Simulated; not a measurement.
## GaS3: balancing the decomposition

Theory: DFT PBE, scalar-relativistic, plane waves, PAW. Settings: cutoff 420 eV, Γ-centred meshes spaced at most about 0.3 Å⁻¹, and about 0.25 Å⁻¹ or finer for metals (2π included), Gaussian smearing. No spin polarisation.

The zero of energy is the elements' standard structures at the same level; no fitted shifts are applied.

These are static total energies at zero pressure. In GaS3 Im-3m an odd number of electrons in the primitive cell allows no gap without spin; a larger cell or a magnetic state could open one. The reference form of S is held partly by dispersion forces, which this level lacks.

A trial structure of GaS3 (reached from: random cell; relaxed: space group Im-3m (No. 229), a = 5.194 Å) has a formation energy of 0.098 eV/atom. At its composition the lowest mixture among the elements and 2 reference phases computed alike (others may be missing) consists of these:

```csv
phase,source,ΔE_f (eV/atom)
S (solid),element,-0.001
Ga2S3 (Cc),COD,-0.671
```

The lowest database cell of S (-0.001) lies slightly below the reference, hence the non-zero entry.

Question: Write the balanced decomposition and find its energy per atom, per formula unit and per mole of formula units.

Answer: Balancing Ga and S gives 2 GaS3 → 3 S + Ga2S3. The left side holds 8 atoms, and the products take 3/8 (S) and 5/8 (Ga2S3) of them. The mixture therefore lies at 3/8 × (-0.001) + 5/8 × (-0.671) = -0.420 eV/atom. The reaction energy is -0.420 − (0.098) = -0.518 eV/atom. Times 4 atoms that is -2.072 eV per GaS3, and times 96.485 it is -200 kJ per mole of GaS3. Decomposition is downhill, so the trial structure is unstable against this mixture.
